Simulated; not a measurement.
Input:

Input:
```yaml
crystal:
  lattice:
    - [0.0, 2.7719986336, 2.7719986336]
    - [2.7719986336, 0.0, 2.7719986336]
    - [2.7719986336, 2.7719986336, 0.0]
  atoms:
    - { symbol: Ba, position: [0.0, 0.0, 0.0] }
    - { symbol: O, position: [0.5, 0.5, 0.5] }
kpoints:
  mp_grid: { grid: [9, 9, 9] }
hamiltonian:
  xc: r2scan
  pseudopotentials: { kind: paw }
scf:
  occupations: { method: fixed }
phonons:
  method: dfpt
  response_accuracy: low
  eigenvectors: true
  rigid_motions: translations
  dielectric: true
  raman: true
```

Output (shortened):

```
Pseudopotential: Ba, paw, valence charge 10
Pseudopotential: O, paw, valence charge 6
Functional definition: r2SCAN
Crystal: 2 atoms, lattice volume = 42.600 Å³
Basis set: ecut = 500 eV, 1067 PW (Γ), exchange–correlation on 240×240×240 points (512 copies of the dense FFT grid, shifted against one another)
Bands: 12, of which v1, the nominal top of the filled ones, is band 8 counted from 1 (7 counted from 0)
Symmetry: 48 space group operations
k-points: 75 of 729 (irreducible under 8 space group operations, time reversal used)
SCF iter   1: F=—  HF=-6535.876764 eV  |F-HF|=—  |Δ(HF+E_count)|=         —  Δρ=9.76e-3  dr2=6.13e-2  dr2_τ=4.91e-2  ethr=1.77e-3  ⟨swp⟩=4.7  Hψ=5347  notcnv=0  defer=143
preconditioner: auto → none
SCF iter   2: F=—  HF=-6535.972014 eV  |F-HF|=—  |Δ(HF+E_count)|=   9.53e-2  Δρ=1.22e-2  dr2=4.81e-2  dr2_τ=8.18e-3  ethr=3.83e-4  ⟨swp⟩=3.0  Hψ=2336  notcnv=0  defer=142
SCF iter   3: F=—  HF=-6535.962101 eV  |F-HF|=—  |Δ(HF+E_count)|=   9.91e-3  Δρ=2.18e-3  dr2=1.33e-3  dr2_τ=1.43e-4  ethr=3.00e-4  ⟨swp⟩=2.8  Hψ=1352  notcnv=0  defer=142
SCF iter   4: F=—  HF=-6535.961955 eV  |F-HF|=—  |Δ(HF+E_count)|=   1.46e-4  Δρ=5.58e-4  dr2=4.71e-5  dr2_τ=9.34e-6  ethr=8.29e-6  ⟨swp⟩=3.0  Hψ=1611  notcnv=0  defer=145
SCF iter   5: F=—  HF=-6535.961968 eV  |F-HF|=—  |Δ(HF+E_count)|=   1.36e-5  Δρ=8.19e-5  dr2=1.82e-6  dr2_τ=2.10e-7  ethr=2.95e-7  ⟨swp⟩=2.3  Hψ=1266  notcnv=0  defer=144
SCF iter   6: F=—  HF=-6535.961971 eV  |F-HF|=—  |Δ(HF+E_count)|=   2.71e-6  Δρ=1.91e-5  dr2=1.49e-7  dr2_τ=1.02e-8  ethr=1.14e-8  ⟨swp⟩=2.7  Hψ=1479  notcnv=0  defer=121
SCF iter   7: F=—  HF=-6535.961971 eV  |F-HF|=—  |Δ(HF+E_count)|=   6.91e-9  Δρ=4.76e-6  dr2=9.79e-9  dr2_τ=9.32e-10  ethr=9.33e-10  ⟨swp⟩=2.5  Hψ=1294  notcnv=0  defer=121
SCF iter   8: F=—  HF=-6535.961971 eV  |F-HF|=—  |Δ(HF+E_count)|=   1.71e-9  Δρ=9.30e-7  dr2=3.72e-10  dr2_τ=1.40e-11  ethr=6.12e-11  ⟨swp⟩=2.2  Hψ=1094  notcnv=0  defer=121
SCF iter   9: F=-6535.961971 eV  HF=-6535.961971 eV  |F-HF|=0.00e0  |Δ(HF+E_count)|=  6.82e-11  Δρ=5.09e-8  dr2=8.44e-13  dr2_τ=1.18e-14  ethr=1.00e-12  ⟨swp⟩=9.9  Hψ=7568  notcnv=0
SCF 1 converged in 9 iterations: F = -6535.961971 eV  dr2 = 8.44e-13
NSCF: frozen V_eff on 5 k-points
DFPT response loops at Γ: preconditioner auto → none (the input reference at scf.mixing.eps_inf says where Resta's filter doesn't serve); β = 0.50 …
── the response to a field inside a basis, on 10×10×10 k-points: an SCF that follows is theirs, and a resumed run solves both again ──
Crystal: 2 atoms, lattice volume = 42.600 Å³
Bands: 9, of which v1, the nominal top of the filled ones, is band 8 counted from 1 (7 counted from 0)
k-points: 110 of 1000 (irreducible under 12 space group operations)
SCF iter   1: F=—  HF=-6535.959494 eV  |F-HF|=—  |Δ(HF+E_count)|=         —  Δρ=1.07e-4  dr2=1.02e-6  dr2_τ=8.99e-7  ethr=1.00e-1
preconditioner: auto → none
SCF iter   2: F=—  HF=-6535.959495 eV  |F-HF|=—  |Δ(HF+E_count)|=   1.21e-6  Δρ=5.48e-5  dr2=5.42e-7  dr2_τ=1.98e-7  ethr=6.39e-9
SCF iter   3: F=—  HF=-6535.959495 eV  |F-HF|=—  |Δ(HF+E_count)|=   2.71e-7  Δρ=4.13e-5  dr2=4.51e-7  dr2_τ=9.49e-8  ethr=3.39e-9
SCF iter   4: F=—  HF=-6535.959495 eV  |F-HF|=—  |Δ(HF+E_count)|=   2.38e-7  Δρ=2.69e-6  dr2=2.59e-9  dr2_τ=2.69e-10  ethr=2.82e-9
SCF iter   5: F=—  HF=-6535.959495 eV  |F-HF|=—  |Δ(HF+E_count)|=   1.13e-8  Δρ=1.29e-6  dr2=8.01e-10  dr2_τ=5.77e-11  ethr=1.62e-11
SCF iter   6: F=-6535.959495 eV  HF=-6535.959495 eV  |F-HF|=3.46e-11  |Δ(HF+E_count)|=  3.53e-10  Δρ=2.93e-7  dr2=3.65e-11  dr2_τ=1.23e-12  ethr=5.00e-12
SCF 1 converged in 6 iterations: F = -6535.959495 eV  dr2 = 3.65e-11
DFPT response loops at Γ: mixed as the last ones told, above
DFPT response loops at Γ: mixed as the last ones told, above
DFPT response loops at Γ: mixed as the last ones told, above
SCF converged after 9 iterations
Free energy (F): -6535.961971 eV
Harris-Foulkes:  -6535.961971 eV  (|F-HF|=0.00e0)
Internal energy: -6535.961971 eV  (E = F + TS)
E sigma→0 (E₀):  -6535.961971 eV
Fermi energy:    8.281793 eV
--- Per-component energies (eV) ---
  E_band       = -24.642528
  E_kinetic    = 346.051659
  E_local      = -563.759590  (includes V_loc(G=0)·N_el)
  E_nonlocal   = 103.161462
  E_hartree    = 201.678378
  E_xc         = -232.505163
  E_vxc        = -256.300830  (∫ρ·V_xc dr)
  E_paw        = -5411.029499  (= ΣΔE_a)
  E_vpaw       = -71.479322  (= ΣTr[D̂ρ^β])
  E_aug_tail   = 0.000995  (compensation charges beyond the density's cutoff)
  E_vtau       = 14.326328  (kinetic-family band-sum trace: ∫τ·v_τ [+ j·A + Jᵃ·Aᵃ] dr)
  E_ewald      = -979.598687
  E_core_change = 0.038475  (= ΣΔE_core)
  E_smearing   =  0.000000  (= −TS)
  E_closure    =  0.000000  (closes the sum)
  Σ components = -6535.961971   (vs F -6535.961971, Δ=0.00e0)
  [band-id]    e_kinetic+e_local+e_nonlocal+2·e_hartree+e_vxc+e_vpaw+e_augmentation_tail+e_vtau = -24.642542   (vs E_band -24.642528, Δ=-1.48e-5)
--- Band table (eV; the first three rows and the last of 75) ---
  k-point 0: bands = ["-18.2607", "-7.6637", "-2.3693", "-2.3693", "-2.3693", "7.8463", "7.8463", "7.8463", "12.4942", "13.4968", "13.4968", "13.4968"]
  k-point 1: bands = ["-18.2304", "-7.7431", "-2.4060", "-2.3831", "-2.3831", "7.6142", "7.7060", "7.7060", "12.9828", "13.3042", "13.7094", "13.7094"]
  k-point 2: bands = ["-18.1520", "-7.9455", "-2.4945", "-2.4176", "-2.4176", "7.1294", "7.3810", "7.3810", "13.0743", "14.2992", "14.3060", "14.3060"]
  k-point 74: bands = ["-17.9197", "-8.0545", "-3.4216", "-3.3273", "-2.4744", "6.9724", "7.9807", "8.0563", "12.8027", "13.8086", "15.8708", "17.9584"]
--- Phonons (Γ-DFPT): 2 representative perturbations + reference, on 75 of 729 k-points (Σ response iterations 11) ---
  ASR residual: 9.432e-5 → 0.000e0 eV/Å²; symmetrization residual: 3.087e-5 eV/Å²
  ASR residual per site (eV/Å²): 9.43e-5 6.39e-5
  Γ frequencies (cm⁻¹): 0.00 0.00 0.00 103.45 103.45 103.45
  ε∞ (high-frequency dielectric tensor):
        3.880943     0.000000     0.000000
        0.000000     3.880943     0.000000
        0.000000     0.000000     3.880943
  ε⁰ (static dielectric tensor: ions relaxed, cell fixed):
       59.224364     0.000000     0.000000
        0.000000    59.224364     0.000000
        0.000000     0.000000    59.224364
  ε⁰ − ε∞ (ionic part):
       55.343421     0.000000     0.000000
        0.000000    55.343421     0.000000
        0.000000     0.000000    55.343421
  softest optical mode at Γ: 103.45 cm⁻¹; the repairs (sum rule, projections) moved no ω² at Γ by more than (2.06 cm⁻¹)²
  Born effective charges Z* (e; rows j = field, columns β = displacement):
    site 0:
         2.71075    0.00000    0.00000
         0.00000    2.71075    0.00000
         0.00000    0.00000    2.71075
    site 1:
        -2.71075    0.00000    0.00000
         0.00000   -2.71075    0.00000
         0.00000    0.00000   -2.71075
  Z* charge neutrality: 7.204e-5 e pre-enforcement
  k-mesh period / interband length: 35.3 Å / 1.37 Å = 25.68 at k = (0.0000, 0.0000, 0.0000), direct gap 4.648 eV — 14 or more, which is no proof of convergence
  Raman tensors (in the event stream and the table raman_tensors.tsv) …
  optical modes at Γ without the LO–TO term, one row a degenerate level:
      ω (cm⁻¹)  modes    IR ((D/Å)²/amu)  static Raman (Å⁴/amu)  depolarisation
        103.45      3            35.4920                 0.0000               —
  optical modes at Γ + LO–TO along q̂ = [1.0000, 0.0000, 0.0000]:
      ω (cm⁻¹)  modes    IR ((D/Å)²/amu)  static Raman (Å⁴/amu)  depolarisation
        103.45      2            23.6613                 0.0000               —
        404.14      1            11.8307                 0.0000               —
  optical modes at Γ + LO–TO along q̂ = [0.0000, 1.0000, 0.0000]:
      ω (cm⁻¹)  modes    IR ((D/Å)²/amu)  static Raman (Å⁴/amu)  depolarisation
        103.45      2            23.6613                 0.0000               —
        404.14      1            11.8307                 0.0000               —
  optical modes at Γ + LO–TO along q̂ = [0.0000, 0.0000, 1.0000]:
      ω (cm⁻¹)  modes    IR ((D/Å)²/amu)  static Raman (Å⁴/amu)  depolarisation
        103.45      2            23.6613                 0.0000               —
        404.14      1            11.8307                 0.0000               —
```

Cost: roughly 12 core-minutes on shared cores.

Space group Fm-3m (rock salt). The cell was relaxed with r²SCAN under the symmetry of its start; phonons on a q-mesh show no instability. Scalar-relativistic: spin–orbit coupling is off unless named, which matters more the heavier the elements.

Potentials: the later of the program's two PAW sets.

The program is a plane-wave DFT code.
